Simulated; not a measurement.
MoN:
```yaml
crystal:
  lattice:
    - [0.00000, 2.16747, 2.16747]
    - [2.16747, 0.00000, 2.16747]
    - [2.16747, 2.16747, 0.00000]
  atoms:
    - { symbol: N, position: [0.00000, 0.00000, 0.00000] }
    - { symbol: Mo, position: [0.50000, 0.50000, 0.50000] }
```

This is the PBE-relaxed structure.

### Question
All from DFT-PBE with PAW potentials, unless another level is named. Predict the electronic character.

### Answer
metallic (no gap).

### Question
Give the formation energy from the elements (no fitted shifts).

### Answer
-0.002 eV/atom.

### Question
What about the density of states at the Fermi level?

### Answer
0.90 states/eV per atom (mean over ±0.08 eV).

### Question
Predict the gap with spin–orbit coupling.

### Answer
none (metallic).

Space group Fm-3m (rock salt). A made-up cell: these elements were put on the sites of a structure type; the Crystallography Open Database copy checked does not list it. COD files the formula under space group No. 186, so this cell is another polymorph or a model. Whether it is the stable phase at ambient conditions was not checked. The cell was relaxed with PBE under the symmetry of its start. At this level the phase is mechanically unstable. The run is not spin-polarised. With an odd number of electrons in the cell and no spin polarisation, the count alone makes it a metal. The references are the lowest solids computed at this level, not always the standard phases (solids in place of the gases). Spin–orbit coupling is left out wherever it is not named.

Potentials: the later of the program's two PAW sets.
